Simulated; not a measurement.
**Property card for NaCl**

NaCl:
```yaml
crystal:
  lattice:
    - [3.36889, 0.00000, 0.00000]
    - [0.00000, 3.36889, 0.00000]
    - [0.00000, 0.00000, 3.36889]
  atoms:
    - { symbol: Na, position: [0.00000, 0.00000, 0.00000] }
    - { symbol: Cl, position: [0.50000, 0.50000, 0.50000] }
```

Space group Pm-3m (No. 221), CsCl type; conventional cell a = b = c = 3.3689 Å, α = β = γ = 90.00°.

Method: plane-wave PAW LDA. Geometry: relaxed at this level of theory. Other levels are named where they apply.

**Cell and energy**

```json
{
 "volume_per_atom": "19.12 Å³",
 "density": "2.54 g/cm³",
 "Formation energy from the elements (no fitted shifts)": "-1.70 eV/atom"
}
```

**Electronic structure**

```json
{
  "band_gap": "4.01 eV (indirect)",
  "valence_band_maximum": "at M",
  "conduction_band_minimum": "at Γ",
  "smallest_direct_gap_on_the_standard_path": "4.62 eV",
  "electron_effective_mass": "0.34 mₑ (isotropic)",
  "hole_effective_mass": "0.45, 3.8, 3.8 mₑ (principal values)"
}
```

**Mechanics**

```json
{
  "Bulk modulus (Birch–Murnaghan fit)": "34.9 GPa",
  "Pressure derivative B′": "4.7",
  "Elastic constants (relaxed ions, GPa)": "C11 = 95.2, C12 = 4.7, C44 = -0.1",
  "mechanical_stability": "marginal (the smallest eigenvalue of C is near zero)"
}
```

**Dielectric response**

```json
{
  "Electronic dielectric constant ε∞ (DFPT)": "2.89",
  "Static dielectric constant ε0 (ions relaxed, cell fixed)": "12.7",
  "Born charges (a third of the trace)": "Na +1.17, Cl -1.17 e"
}
```

**Phonons**

```json
{
 "Highest zone-centre frequency (without LO–TO term)": "113 cm^-1",
 "zone_centre_stability": "no imaginary mode at Γ",
 "dynamical_stability_on_the_path": "unstable, down to 77i cm⁻¹"
}
```

This is a known high-pressure phase of the composition, computed here at zero pressure and temperature. The LDA relaxation kept the symmetry of its start. The references are the lowest solids computed at this level, not always the standard phases (solids in place of the gases).

Potentials: the earlier of the program's two PAW sets. The files were generated under PBE; for other functionals the program regenerates the frozen cores, and for LDA and PBEsol the local potential too.
